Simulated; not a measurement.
An elastic tensor (GPa, Voigt order, standard axes) from the unnamed program at the PBEsol level (PAW):

```
584  112  112  0.0  0.0  0.0
112  584  112  0.0  0.0  0.0
112  112  584  0.0  0.0  0.0
0.0  0.0  0.0  125  0.0  0.0
0.0  0.0  0.0  0.0  125  0.0
0.0  0.0  0.0  0.0  0.0  125
```

### Question
Which compound is it?
(A) ZrN, rock salt
(B) MgS, rock salt
(C) MgTePb2O6, Fm-3m (Mg on 4a, Te on 4b, Pb on 8c, O on 24e)
(D) CdSe, rock salt

### Answer
A, ZrN, rock salt

Symmetry was held in the PBEsol relaxation. No spin polarisation was allowed. As this level gives no gap, shear constants depend on the k-mesh and smearing (Fermi–Dirac, 0.1 eV here).

Potentials: the later of the program's two PAW sets.
